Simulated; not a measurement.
AlInN₂:
Space group I-42d (No. 122); a = 4.698 Å, b = 4.698 Å, c = 9.206 Å, α = 90.00°, β = 90.00°, γ = 90.00°

```json
[
 {"atom": "Al", "site": "4a", "symmetry": "-4..", "x": "0.0000", "y": "0.0000", "z": "0.0000"},
 {"atom": "In", "site": "4b", "symmetry": "-4..", "x": "0.0000", "y": "0.0000", "z": "0.5000"},
 {"atom": "N", "site": "8d", "symmetry": ".2.", "x": "0.2028", "y": "0.2500", "z": "0.1250"}
]
```
(The calculation used a cell of 8 atoms; values per cell refer to that cell.)

Relaxed at zero pressure with PBEsol (plane waves, PAW).

Question: The volume is raised by 3 % and shape and atoms relax at that volume. What pressure results, and how do the axes share the change?

Answer: -4.6 GPa; a 1.0 %, b 1.0 %, c 1.1 %; the energy rises by 6 meV/atom.

Question: The gap sampled on the k-mesh is 1.37 eV before. And after?

Answer: 1.24 eV.

Question: Give the new structure.

Answer: 
Space group I-42d (No. 122); a = b = 4.7431 Å, c = 9.3039 Å, α = β = γ = 90.00°

| atom | site | symmetry | x | y | z |
|---|---|---|---|---|---|
| Al | 4a | -4.. | 0.0000 | 0.0000 | 0.0000 |
| In | 4b | -4.. | 0.0000 | 0.0000 | 0.5000 |
| N | 8d | .2. | 0.2029 | 0.2500 | 0.1250 |

The phase is kept; no other phase was compared at this pressure.

The first step of the workflow began from a Materials Project structure, measured or hypothetical; the Crystallography Open Database copy checked does not list it. Whether it is the stable phase at ambient conditions was not checked. Symmetry was held in the PBEsol relaxation; its stability against distortions is not shown here. Spin–orbit coupling is left out wherever it is not named.

Potentials: the later of the program's two PAW sets.
